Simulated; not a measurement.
AcAs (antiNiAs structure)

Method: PBEsol, scalar-relativistic; no spin polarisation; PAW, 600 eV, 8×8×4 k-mesh, Gaussian smearing of 0.05 eV. The datasets are the program's generated set soft_2.

Space group P6_3/mmc (No. 194). a = 4.371 Å, b = 4.371 Å, c = 7.645 Å, α = 90.00°, β = 90.00°, γ = 120.00°
| atom | site | symmetry | x | y | z |
| --- | --- | --- | --- | --- | --- |
| Ac | 2c | -6m2 | 0.3333 | 0.6667 | 0.2500 |
| As | 2a | -3m. | 0.0000 | 0.0000 | 0.0000 |

The start was a prototype's sites filled with these elements, not a measured cell.

The cell above was scaled in volume, and shape and atoms were relaxed at each volume within its symmetry. Energies are counted from the cell above.

The cell is relaxed to zero pressure at this level.

```csv
V (Å³/atom),ΔE (meV/atom),P (GPa)
30.36,10.7,2.8
30.99,2.6,1.3
31.63,0.0,0.0
32.26,2.4,-1.2
32.89,9.3,-2.3
```

Question: What do the points give for the equilibrium volume, the bulk modulus and its pressure derivative (third-order Birch–Murnaghan)?

Answer: V0 = 31.63 Å³/atom, B0 = 63 GPa, B0′ = 4.1.

B0·V0 = 63.2 GPa × 31.63 Å³ = 12.48 eV/atom sets the scale: near the minimum ΔE ≈ ½ B0 V0 x², with x = V/V0 − 1, and a pressure of 0.6 GPa squeezes the volume by about 1 %. At the ends of the curve: x = −4.0 % predicts 10.0 meV/atom and the run gives 10.7; x = +4.0 % predicts 10.0 meV/atom and the run gives 9.3. Compression costs more and expansion less than the parabola says, since the crystal stiffens as it shrinks; B0′ measures that.

Spin–orbit coupling, which matters for such heavy elements, is left out. The run is a metal.

Wall times with 4 atoms in the input, where recorded: PBEsol fixed-volume relaxation (4 runs), 19 to 25 s each; PBEsol single point, 28 s. They ran on 4 threads (processor not recorded). This isn't a like-for-like benchmark. The program was a development build.
